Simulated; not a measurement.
LiC6 in space group Cmmm (No. 65; C on 4i, C on 4i, C on 4i, Li on 2c) at seven volumes, the unnamed program at the r²SCAN level (PAW), shape and atoms relaxed at each. One row is withheld.

```
V (Å³/atom)  P (GPa)
-----------  -------
7.504           8.95
7.751           5.35
7.999           2.47
8.246           0.00
8.494          -2.05
8.741          -3.84
8.988              ?
```

### Question
Fit the shown pressures and predict the withheld one.

### Answer
P = (3/2)B₀(x^(7/2) − x^(5/2))[1 + (3/4)(B′ − 4)(x − 1)] with x = (V₀/V)^(2/3). Least squares on the six rows gives V₀ = 8.245 Å³/atom, B₀ = 75.3 GPa, B′ = 4.88. At V = 8.988, x = 0.9441 and P = -5.27 GPa. The run itself gave -5.36 GPa.

The start of the workflow was typed in or built on a structure type; neither database checked (COD, Materials Project) lists it. Whether it is the stable phase at ambient conditions was not checked. Symmetry was held in the r²SCAN relaxation; its stability against distortions is not shown here.

Potentials: the later of the program's two PAW sets.
